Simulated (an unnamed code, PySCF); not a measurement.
What different calculations give for H2BBr (SMILES BBr)

**Molecular properties.** Dipole moment: 0.78 D (M06-2X/def2-TZVPD, PySCF) [1]. Dipole moment: 0.62 D (PBE0/def2-TZVPD, PySCF) [1]. Highest occupied level: -9.43 eV (M06-2X/def2-TZVPD, PySCF) [1]. Highest occupied level: -8.24 eV (PBE0/def2-TZVPD, PySCF) [1]. Mean static polarisability: 36.8 bohr³ (M06-2X/def2-TZVPD, PySCF) [1]. Mean static polarisability: 37.3 bohr³ (PBE0/def2-TZVPD, PySCF) [1]. Orbital gap: 8.33 eV (M06-2X/def2-TZVPD, PySCF) [1]. Orbital gap: 6.20 eV (PBE0/def2-TZVPD, PySCF) [1]. Atomisation energy: 282.1 kcal/mol (CCSD(T)/CBS(cc-pVQZ,cc-pV5Z) + [CCSDT(Q) - CCSD(T)]/cc-pVQZ + [CCSDTQ - CCSDT(Q)]/cc-pVDZ, the unnamed code) [2].

[1] gas phase, geometry B3LYP-D3(BJ)/def2-TZVP. [2] electronic, to ground-state atoms. No spin-orbit coupling.

Read each number with its level of theory.
